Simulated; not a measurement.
A plane-wave DFT run (scalar-relativistic PAW potentials unless the input names others): input and command.

```yaml
crystal:
  lattice:
    - [0.0, 5.6432814774, -4.078274214]
    - [-5.6432814774, 0.0, 4.078274214]
    - [5.6432814774, 0.0, 4.078274214]
  atoms:
    - { symbol: Pb, position: [-0.1608867236, -0.2054433618, 0.5445566382] }
    - { symbol: Ti, position: [0.2443423163, 0.2427928683, 0.501549448] }
    - { symbol: Ti, position: [0.2443423163, 0.751549448, -0.0072071317] }
    - { symbol: Ti, position: [0.7289197214, 0.494537818, 0.7343819034] }
    - { symbol: Ti, position: [0.7289197214, -0.0156180966, 0.244537818] }
    - { symbol: Ti, position: [0.2846891626, 0.5173445813, 0.2673445813] }
    - { symbol: Ti, position: [0.7370384987, 0.2435192494, -0.0064807506] }
    - { symbol: Al, position: [-0.0023004824, 0.4687126212, 0.4795420971] }
    - { symbol: Al, position: [0.4879592292, 0.2359971914, 0.2365058176] }
    - { symbol: Al, position: [-0.0023004824, 0.7295420971, 0.2187126212] }
    - { symbol: Al, position: [-0.0023004824, 0.2789868964, 0.7681574205] }
    - { symbol: Al, position: [0.4879592292, 0.0019620378, 0.5014534116] }
    - { symbol: Al, position: [0.4879592292, 0.4865058176, -0.0140028086] }
    - { symbol: Al, position: [-0.0023004824, 0.0181574205, 0.0289868964] }
    - { symbol: Al, position: [0.4879592292, 0.7514534116, 0.7519620378] }
basis:
  ecutwfc: 420
  xc_grid: 2
kpoints:
  mp_grid: { grid: [4, 4, 4], shift: [0.5, 0.5, 0.5] }
hamiltonian:
  xc: pbe
  hubbard: { sites: [{ species: Ti, l: d, u_eff: 40.0 }] }
scf:
  occupations: { method: gaussian, width: 0.1 }
  max_iter: 50
output:
  forces: true
  eigenvalues: true
```

```bash
dft run input.yaml --threads 4 --pin off --max-ram 10240MiB --backend cpu --events-out ev --progress --plain --runs-dir out
```

Abridged log:
```
Basis set: ecut = 420 eV, 5097 PW (Γ), exchange–correlation on 96×96×96 points (8 copies of the dense FFT grid, shifted against one another)
Bands: 70, of which v1, the nominal top of the filled ones, is band 55 counted from 1 (54 counted from 0)
Symmetry: 4 space group operations
k-points: 15 of 64 (time reversal used)
SCF iter   1: F=—  HF=-31075.315245 eV  |F-HF|=—  |Δ(HF+E_count)|=         —  Δρ=1.49e-1  dr2=1.14e2  ethr=3.10e-3  ⟨swp⟩=15.9  Hψ=7671  notcnv=0  defer=11
SCF iter   2: F=—  HF=-31069.644168 eV  |F-HF|=—  |Δ(HF+E_count)|=    5.67e0  Δρ=9.01e-2  dr2=4.63e1  ethr=3.10e-3  ⟨swp⟩=4.1  Hψ=2871  notcnv=0  defer=113
SCF iter   3: F=—  HF=-31062.753738 eV  |F-HF|=—  |Δ(HF+E_count)|=    6.89e0  Δρ=1.98e-2  dr2=5.86e-1  ethr=3.10e-3  ⟨swp⟩=7.3  Hψ=3492  notcnv=0  defer=118
SCF iter   4: F=—  HF=-31062.699360 eV  |F-HF|=—  |Δ(HF+E_count)|=   5.44e-2  Δρ=5.05e-3  dr2=1.43e-1  ethr=5.33e-4  ⟨swp⟩=3.1  Hψ=2093  notcnv=0  defer=115
SCF iter   5: F=—  HF=-31062.658578 eV  |F-HF|=—  |Δ(HF+E_count)|=   4.08e-2  Δρ=1.06e-3  dr2=3.92e-3  ethr=1.30e-4  ⟨swp⟩=3.5  Hψ=1939  notcnv=0  defer=117
SCF iter   6: F=—  HF=-31062.659274 eV  |F-HF|=—  |Δ(HF+E_count)|=   6.96e-4  Δρ=3.95e-4  dr2=7.31e-4  ethr=3.57e-6  ⟨swp⟩=2.3  Hψ=1736  notcnv=0  defer=114
SCF iter   7: F=—  HF=-31062.659173 eV  |F-HF|=—  |Δ(HF+E_count)|=   1.00e-4  Δρ=2.10e-4  dr2=1.03e-4  ethr=6.64e-7  ⟨swp⟩=3.3  Hψ=2061  notcnv=0  defer=114
SCF iter   8: F=—  HF=-31062.659158 eV  |F-HF|=—  |Δ(HF+E_count)|=   1.53e-5  Δρ=4.67e-5  dr2=1.31e-5  ethr=9.36e-8  ⟨swp⟩=2.5  Hψ=1707  notcnv=0  defer=114
SCF iter   9: F=—  HF=-31062.659039 eV  |F-HF|=—  |Δ(HF+E_count)|=   1.19e-4  Δρ=1.43e-5  dr2=4.33e-7  ethr=1.19e-8  ⟨swp⟩=3.7  Hψ=2305  notcnv=0  defer=114
SCF iter  10: F=-31062.659039 eV  HF=-31062.659039 eV  |F-HF|=2.26e-8  |Δ(HF+E_count)|=   2.34e-8  Δρ=4.52e-6  dr2=4.86e-8  ethr=9.09e-11  ⟨swp⟩=27.0  Hψ=9735  notcnv=0
SCF 1 converged in 10 iterations: F = -31062.659039 eV  dr2 = 4.86e-8
SCF converged after 10 iterations
Free energy (F): -31062.659039 eV
Harris-Foulkes:  -31062.659039 eV  (|F-HF|=2.26e-8)
Internal energy: -31062.601944 eV  (E = F + TS)
E sigma→0 (E₀):  -31062.630492 eV
Entropy (-TS):   -0.057095 eV (-3.806 meV/atom)
Fermi energy:    14.570530 eV
--- Forces (eV/Å), atoms counted from 1 ---
  atom   1  Pb     0.00000000     2.17394413     0.00000000
  atom   2  Ti     5.73888017    -1.99319008     0.00000000
  atom   3  Ti    -5.73888017    -1.99319008     0.00000000
  atom   4  Ti    -3.06685195     1.98268685     0.00000000
  atom   5  Ti     3.06685195     1.98268685     0.00000000
  atom   6  Ti     0.00000000     1.59834055     0.00000000
  atom   7  Ti     0.00000000    -3.28357153     0.00000000
  atom   8  Al    -1.06013853     0.06816720     2.90252858
  atom   9  Al    -1.29796413    -0.18511988     0.16929261
  atom  10  Al     1.06013853     0.06816720     2.90252858
  atom  11  Al     1.06013853     0.06816720    -2.90252858
  atom  12  Al     1.29796413    -0.18511988    -0.16929261
  atom  13  Al     1.29796413    -0.18511988     0.16929261
  atom  14  Al    -1.06013853     0.06816720    -2.90252858
  atom  15  Al    -1.29796413    -0.18511988    -0.16929261
Occupation matrices written to <dir>
```

Question: What should be changed?

Answer: The fault is an enormous or negative U (hamiltonian.hubbard: not typed → {"sites": [{"species": "Ti", "l": "d", "u_eff": 40.0}]}, the first being the value of the sound run). Setting it back cures it. The run converged all the same, with an energy at zero smearing 9.7 eV/atom above the reference's (the Hamiltonian itself differs), largest force 6.075 eV/Å, no gap on the mesh, so convergence alone doesn't show that an input is right. A reference run on usual settings, whose relaxation ended at this geometry, converged, and the end of its own relaxation has largest force 0.004 eV/Å, no gap on the mesh.

It took 17 s on 4 threads of Arm Neoverse V1 (shared host), peak memory 0.95 GiB.